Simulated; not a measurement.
Input:

Input:
```yaml
crystal:
  lattice:
    - [3.9584639955, 0.0, 0.0]
    - [0.0, 3.9584639955, 0.0]
    - [0.0, 0.0, 3.9584639955]
  atoms:
    - { symbol: La, position: [0.5, 0.5, 0.5] }
    - { symbol: In, position: [0.0, 0.0, 0.0] }
kpoints:
  mp_grid: { grid: [10, 10, 10] }
  band_path:
    path:
      - [[0.0, 0.0, 0.0], [0.0, 0.5, 0.0], [0.5, 0.5, 0.0], [0.0, 0.0, 0.0], [0.5, 0.5, 0.5], [0.0, 0.5, 0.0]]  # Γ-X-M-Γ-R-X
      - [[0.5, 0.5, 0.5], [0.5, 0.5, 0.0]]  # R-M
    npoints: 18
hamiltonian:
  xc: r2scan
  pseudopotentials: { kind: paw }
scf:
  n_extra_bands: 8
  convergence: { dr2_threshold: 0.0000000001 }
  occupations: { method: gaussian, width: 0.1 }
checkpoint: { write: metal.run }
output:
  forces: true
  stress: true
  eigenvalues: true
  cutoff_correction: 700 eV
  dos:
    e_range: [-15.0, 12.0]
    de: 0.05
    nscf_kmesh: { grid: [16, 16, 16] }
    projected: { site_lists: { cell: [In, La] } }
```

Output (shortened):

```
La: projections on atomic orbitals take those of the free atom [Kr 4d10] 4f0 5s2 5p6 5d1 6s2, of charge +0.00 (hamiltonian.pseudopotentials.projection_atoms) …
Pseudopotential: La, paw, valence charge 11
Pseudopotential: In, paw, valence charge 13
Functional definition: r2SCAN
Crystal: 2 atoms, lattice volume = 62.027 Å³
Basis set: ecut = 500 eV, 1575 PW (Γ), exchange–correlation on 120×120×120 points (64 copies of the dense FFT grid, shifted against one another)
Bands: 20, of which v1, the nominal top of the filled ones, is band 12 counted from 1 (11 counted from 0)
Symmetry: 48 space group operations
Space group: Pm-3m (ITA 221), of the structure as read, at distance tolerance 4.0e-5 Å
k-points: 56 of 1000
SCF iter   1: F=—  HF=-11877.722935 eV  |F-HF|=—  |Δ(HF+E_count)|=         —  Δρ=7.65e-3  dr2=5.50e-2  dr2_τ=6.05e-3  ethr=1.77e-3  ⟨swp⟩=5.1  Hψ=4755  notcnv=0  defer=2
preconditioner: auto → Kerker (q_TF=auto, 2.329 Å⁻¹)
SCF iter   2: F=—  HF=-11877.782277 eV  |F-HF|=—  |Δ(HF+E_count)|=   5.93e-2  Δρ=4.14e-3  dr2=2.29e-2  dr2_τ=3.16e-4  ethr=2.29e-4  ⟨swp⟩=2.1  Hψ=2461  notcnv=0  defer=115
SCF iter   3: F=—  HF=-11877.779031 eV  |F-HF|=—  |Δ(HF+E_count)|=   3.25e-3  Δρ=9.63e-4  dr2=1.30e-3  dr2_τ=5.78e-5  ethr=9.53e-5  ⟨swp⟩=2.5  Hψ=1918  notcnv=0  defer=115
SCF iter   4: F=—  HF=-11877.779209 eV  |F-HF|=—  |Δ(HF+E_count)|=   1.79e-4  Δρ=3.57e-4  dr2=1.54e-4  dr2_τ=2.42e-6  ethr=5.40e-6  ⟨swp⟩=2.2  Hψ=1603  notcnv=0  defer=115
SCF iter   5: F=—  HF=-11877.779228 eV  |F-HF|=—  |Δ(HF+E_count)|=   1.84e-5  Δρ=1.26e-4  dr2=1.73e-5  dr2_τ=1.03e-7  ethr=6.42e-7  ⟨swp⟩=2.0  Hψ=1164  notcnv=0  defer=115
SCF iter   6: F=—  HF=-11877.779231 eV  |F-HF|=—  |Δ(HF+E_count)|=   3.37e-6  Δρ=2.63e-5  dr2=8.16e-7  dr2_τ=8.53e-9  ethr=7.21e-8  ⟨swp⟩=2.3  Hψ=1575  notcnv=0  defer=115
SCF iter   7: F=—  HF=-11877.779232 eV  |F-HF|=—  |Δ(HF+E_count)|=   1.08e-6  Δρ=5.66e-6  dr2=2.05e-8  dr2_τ=3.90e-10  ethr=3.40e-9  ⟨swp⟩=2.0  Hψ=1565  notcnv=0  defer=113
SCF iter   8: F=—  HF=-11877.779232 eV  |F-HF|=—  |Δ(HF+E_count)|=   3.27e-8  Δρ=1.66e-6  dr2=1.74e-9  dr2_τ=2.88e-11  ethr=8.56e-11  ⟨swp⟩=2.0  Hψ=1659  notcnv=0  defer=113
SCF iter  10: F=-11877.779232 eV  HF=-11877.779232 eV  |F-HF|=1.82e-12  |Δ(HF+E_count)|=    0.00e0  Δρ=6.69e-8  dr2=1.62e-12  dr2_τ=9.50e-14  ethr=1.00e-12  ⟨swp⟩=8.9  Hψ=4614  notcnv=0
SCF 1 converged in 10 iterations: F = -11877.779232 eV  dr2 = 1.62e-12
NSCF: frozen V_eff on 110 k-points
NSCF: frozen V_eff on 165 k-points
SCF converged after 10 iterations
Free energy (F): -11877.779232 eV
Harris-Foulkes:  -11877.779232 eV  (|F-HF|=1.82e-12)
Internal energy: -11877.773016 eV  (E = F + TS)
E sigma→0 (E₀):  -11877.776124 eV
Entropy (-TS):   -0.006216 eV (-3.108 meV/atom)
Estimated correction to a cutoff of 700 eV: -0.001620 eV
Fermi energy:    10.957806 eV
--- Per-component energies (eV) ---
  E_band       = -72.990800
  E_kinetic    = 433.807155
  E_local      = -1468.436252  (includes V_loc(G=0)·N_el)
  E_nonlocal   = 459.641753
  E_hartree    = 562.991188
  E_xc         = -333.509357
  E_vxc        = -267.798660  (∫ρ·V_xc dr)
  E_paw        = -9619.570086  (= ΣΔE_a)
  E_vpaw       = -371.983995  (= ΣTr[D̂ρ^β])
  E_aug_tail   = 0.000007  (compensation charges beyond the density's cutoff)
  E_vtau       = 15.796805  (kinetic-family band-sum trace: ∫τ·v_τ [+ j·A + Jᵃ·Aᵃ] dr)
  E_ewald      = -1913.731484
  E_core_change = 1.034058  (= ΣΔE_core)
  E_smearing   = -0.006216  (= −TS)
  E_closure    =  0.000000  (closes the sum)
  Σ components = -11877.779232   (vs F -11877.779232, Δ=0.00e0)
  [band-id]    e_kinetic+e_local+e_nonlocal+2·e_hartree+e_vxc+e_vpaw+e_augmentation_tail+e_vtau = -72.990809   (vs E_band -72.990800, Δ=-9.02e-6)
--- Forces (eV/Å), atoms counted from 1 ---
  atom   1  La     0.00000000     0.00000000     0.00000000
  atom   2  In     0.00000000     0.00000000     0.00000000
  max |Σ_I F_I| component: 0.0 eV/Å
--- Stress (GPa, compression-positive) ---
       -0.000180       0.000000       0.000000
        0.000000      -0.000180       0.000000
        0.000000       0.000000      -0.000180
  P = ⅓ Tr σ = -0.0002 GPa (-0.002 kbar)
--- Band table (eV; the first three rows and the last of 56) ---
  k-point 0: bands = ["-23.2296", "-6.3008", "-6.3008", "-6.3008", "-3.7956", "-3.7956", "-3.7478", "-3.7478", "-3.7478", "3.6307", "10.5522", "10.5522", "12.5461", "12.5461", "12.5461", "12.9215", "12.9215", "12.9215", "13.1360", "14.9354"]
  k-point 1: bands = ["-23.2259", "-6.3583", "-6.2993", "-6.2993", "-3.7947", "-3.7846", "-3.7474", "-3.7446", "-3.7446", "3.7691", "10.5202", "10.5946", "12.4385", "12.4910", "12.4910", "12.9029", "12.9243", "12.9243", "13.1316", "14.1700"]
  k-point 2: bands = ["-23.2162", "-6.5043", "-6.2954", "-6.2954", "-3.7925", "-3.7563", "-3.7463", "-3.7362", "-3.7362", "4.1616", "10.1385", "10.7135", "12.2857", "12.2857", "12.3790", "12.8476", "12.9355", "12.9355", "13.1203", "13.6038"]
  k-point 55: bands = ["-23.1187", "-6.7193", "-6.7193", "-6.7193", "-3.6940", "-3.6940", "-3.6940", "-3.6467", "-3.6467", "7.7828", "8.3505", "8.3505", "8.3505", "12.9496", "12.9496", "12.9496", "13.1688", "13.1688", "13.1688", "13.4928"]
```

Cost: around 20 core-seconds (rough) on shared cores.

The first step of the workflow began from a Materials Project structure, measured or hypothetical; the Crystallography Open Database copy checked does not list it. With La and In taken as one species the cell has the higher symmetry Im-3m, so it may be an ordered model of a mixed-site phase. Its standing as an ambient phase is unchecked. The cell was relaxed with r²SCAN under the symmetry of its start; its stability against distortions is not shown here. Spin–orbit coupling is left out wherever it is not named.

Potentials: the later of the program's two PAW sets.

The program is a plane-wave DFT code.
